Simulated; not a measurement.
Computed properties of ZrGe2

ZrGe₂:
```xyz
3
Lattice="4.3227 0.0000 0.0000 -2.1614 3.7436 0.0000 0.0000 0.0000 3.4340" Properties=species:S:1:pos:R:3 pbc="T T T"
Zr     0.0000     0.0000     0.0000
Ge     0.0000     2.4957     1.7170
Ge     2.1614     1.2479     1.7170
```

Space group P6/mmm (No. 191); conventional cell a = b = 4.323 Å, c = 3.434 Å, α = β = 90.00°, γ = 120.00°.

Method: PBEsol in a plane-wave PAW code. Geometry: relaxed at this level of theory. Other levels are named where they apply.

**Cell and energy**

```
Item                                                           Value
-----------------------------------------------------  -------------
Volume per atom                                             18.52 Å³
Density                                                   7.07 g/cm³
Formation energy from the elements (no fitted shifts)  -0.19 eV/atom
```

**Electronic structure**

```
Item                                                                         Value
------------------------------------  --------------------------------------------
Electronic character                                             metallic (no gap)
Density of states at the Fermi level  0.56 states/eV per atom (mean over ±0.08 eV)
Gap with spin–orbit coupling                                       none (metallic)
```

**Mechanics**

```
Item                                  Value
----------------------------------  -------
Bulk modulus (Birch–Murnaghan fit)  100 GPa
Pressure derivative B′                  4.7
```

**Phonons**

```
Item                                            Value
-----------------------------  ----------------------
Highest zone-centre frequency                235 cm⁻¹
Zone-centre stability          no imaginary mode at Γ
```

The cell is a constructed one: a structure type filled with these elements; neither database checked (COD, Materials Project) lists it. COD files the formula under space group No. 63, so this cell is another polymorph or a model. Whether it is the stable phase at ambient conditions was not checked. Symmetry was held in the PBEsol relaxation. The run is not spin-polarised. As this level gives no gap, phonon frequencies hold no LO–TO term and depend on the k-mesh and smearing (Fermi–Dirac, 0.1 eV here). The references are the lowest solids computed at this level, not always the standard phases. Spin–orbit coupling is left out wherever it is not named.

Potentials: the earlier of the program's two PAW sets. The files were generated under PBE; for other functionals the program regenerates the frozen cores, and for LDA and PBEsol the local potential too.
